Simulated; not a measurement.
BeS:
```cif
data_Be4S4
_chemical_formula_sum 'Be4 S4'
_space_group_name_H-M_alt 'F-43m'
_space_group_IT_number 216
_space_group_name_Hall 'F -4 2 3'
_cell_length_a 4.79610
_cell_length_b 4.79610
_cell_length_c 4.79610
_cell_angle_alpha 90.000
_cell_angle_beta 90.000
_cell_angle_gamma 90.000
loop_
_atom_site_label
_atom_site_type_symbol
_atom_site_symmetry_multiplicity
_atom_site_Wyckoff_symbol
_atom_site_fract_x
_atom_site_fract_y
_atom_site_fract_z
_atom_site_occupancy
Be1 Be 4 a 0.00000 0.00000 0.00000 1
S1 S 4 d 0.75000 0.75000 0.75000 1
```
(The calculation used a cell of 2 atoms; values per cell refer to that cell.)

Relaxed with LDA.

**Question.** Decompose the optical modes at the zone centre into irreducible representations, and say which are infrared and Raman allowed.

**Answer.** Point group -43m: Γ_opt = T2. Infrared: T2. Raman: T2.

**Question.** Assign frequencies (DFPT, LDA (plane waves, PAW); without the LO–TO term).

**Answer.** T2 593 cm⁻¹.

The LDA relaxation kept the symmetry of its start.

Potentials: the earlier of the program's two PAW sets. The files were generated under PBE; for other functionals the program regenerates the frozen cores, and for LDA and PBEsol the local potential too.
